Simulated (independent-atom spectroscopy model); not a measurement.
# X-ray reflectivity of SiO₂ / GaAs

Simulated: specular X-ray reflectivity by Parratt recursion with Névot-Croce roughness and Henke factors; no beam divergence or background; θ is the grazing angle of incidence, not 2θ. Photon energy 8047.8 eV; layers from the top.

```csv
layer,density (g/cm³),thickness (nm),roughness of its top (nm)
SiO₂,2.19,3.27,0.36
GaAs,5.32,substrate,0.68
```

(θ (°), log₁₀ R): (0.100, -0.01), (0.150, -0.01), (0.200, -0.02), (0.250, -0.03), (0.300, -0.10), (0.350, -1.03), (0.400, -1.58), (0.450, -2.03), (0.500, -2.45), (0.550, -2.89), (0.600, -3.39), (0.650, -4.05), (0.700, -5.41), (0.750, -4.96), (0.800, -4.32), (0.850, -4.06), (0.900, -3.93), (0.950, -3.86), (1.000, -3.83), (1.050, -3.83), (1.100, -3.86), (1.150, -3.90), (1.200, -3.95), (1.250, -4.01), (1.300, -4.09), (1.350, -4.17), (1.400, -4.27), (1.450, -4.37), (1.500, -4.49), (1.550, -4.61), (1.600, -4.74), (1.650, -4.88), (1.700, -5.03), (1.750, -5.18), (1.800, -5.33), (1.850, -5.48), (1.900, -5.61), (1.950, -5.72), (2.000, -5.80), (2.050, -5.86), (2.100, -5.89), (2.150, -5.91), (2.200, -5.92), (2.250, -5.94), (2.300, -5.96), (2.350, -5.98), (2.400, -6.02), (2.450, -6.06), (2.500, -6.10), (2.550, -6.15)

The reflectivity stays below one half from 0.35° on. Away from its ends the grid shows 1 minimum deeper than 0.02 in log₁₀ R, and log₁₀ R is -6.2 at 2.55°.
